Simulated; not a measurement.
LaInHO₂ in space group P4/mmm (No. 123; La on 1d, In on 1a, O on 2f, H on 1b) at seven volumes, r²SCAN in a plane-wave PAW code, shape and atoms relaxed at each. One row is withheld.

```csv
V (Å³/atom),P (GPa)
12.607,12.26
13.023,?
13.438,3.37
13.854,0.00
14.270,-2.96
14.685,-5.60
15.101,-7.84
```

Q: Fit the shown pressures and predict the withheld one.

A: Third-order Birch–Murnaghan: P = (3/2)B₀(x^(7/2) − x^(5/2))[1 + (3/4)(B′ − 4)(x − 1)] with x = (V₀/V)^(2/3). Least squares on the six rows gives V₀ = 13.850 Å³/atom, B₀ = 107.6 GPa, B′ = 4.05. At V = 13.023, x = 1.0419 and P = 7.51 GPa. The run itself gave 7.28 GPa.

The start of the workflow was typed in or built on a structure type; neither database checked (COD, Materials Project) lists it. Its standing as an ambient phase is unchecked. The r²SCAN relaxation kept the symmetry of its start; whether a distortion lowers the energy is not shown. Spin–orbit coupling is left out wherever it is not named.

Potentials: the earlier of the program's two PAW sets. The files were generated under PBE; for other functionals the program regenerates the frozen cores, and for LDA and PBEsol the local potential too.
